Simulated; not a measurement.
SiC:
```cif
data_C3Si3
_chemical_formula_sum 'Si3 C3'
_space_group_name_H-M_alt 'P6222'
_space_group_IT_number 180
_space_group_name_Hall 'P 62 2 (0 0 4)'
_cell_length_a 3.07264
_cell_length_b 3.07264
_cell_length_c 7.03936
_cell_angle_alpha 90.000
_cell_angle_beta 90.000
_cell_angle_gamma 120.000
loop_
_atom_site_label
_atom_site_type_symbol
_atom_site_symmetry_multiplicity
_atom_site_Wyckoff_symbol
_atom_site_fract_x
_atom_site_fract_y
_atom_site_fract_z
_atom_site_occupancy
Si1 Si 3 d 0.50000 0.00000 0.50000 1
C1 C 3 c 0.50000 0.00000 0.00000 1
```

Relaxed at zero pressure with the unnamed program at the r²SCAN level (PAW).

Task: The volume is lowered by 3 % and shape and atoms relax at that volume. What pressure results, and how do the axes share the change?

Result: 7.5 GPa; a -1.1 %, b -1.1 %, c -0.8 %; the energy rises by 7 meV/atom.

Task: The gap sampled on the k-mesh is 1.18 eV before. And after?

Result: 1.13 eV.

Task: Give the new structure.

Result: 
Space group P6₂22 (No. 180); a = b = 3.038 Å, c = 6.985 Å, α = β = 90.00°, γ = 120.00°

| atom | site | symmetry | x | y | z |
|---|---|---|---|---|---|
| Si | 3d | 222 | 0.5000 | 0.0000 | 0.5000 |
| C | 3c | 222 | 0.5000 | 0.0000 | 0.0000 |

The phase is kept; no other phase was compared at this pressure.

Space group P6_222. The start of the workflow was typed in or built on a structure type; neither database checked (COD, Materials Project) lists it. It is not the phase usual at ambient conditions (space group No. 186, 216). The cell was relaxed with r²SCAN under the symmetry of its start; its stability against distortions is not shown here. Its formation energy is positive at this level, so the cell may be metastable or incomplete.

Potentials: the later of the program's two PAW sets.
